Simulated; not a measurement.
Fe (bcc (W type), Im-3m) at seven volumes, the unnamed program at the r²SCAN level (PAW), scaled uniformly. One row is withheld.

```
V (Å³/atom)  P (GPa)
-----------  -------
10.715         19.50
11.069         12.81
11.422             ?
11.775          0.01
12.128         -5.38
12.482         -9.42
12.835        -12.44
```

### Question
Fit the shown pressures and predict the withheld one.

### Answer
P = (3/2)B₀(x^(7/2) − x^(5/2))[1 + (3/4)(B′ − 4)(x − 1)] with x = (V₀/V)^(2/3). Least squares on the six rows gives V₀ = 11.772 Å³/atom, B₀ = 176 GPa, B′ = 3.90. At V = 11.422, x = 1.0203 and P = 5.63 GPa. The run itself gave 6.28 GPa.

The r²SCAN relaxation kept the symmetry of its start. Magnetic state: ferromagnetic, chosen from 2 collinear starts compared on coarse meshes (ties went to the first, and starts can fall back to one state), not a proven ground state. Textbook magnetic order: ferromagnetic. Other orbital occupations within this spin state were not tried.

Potentials: the later of the program's two PAW sets.
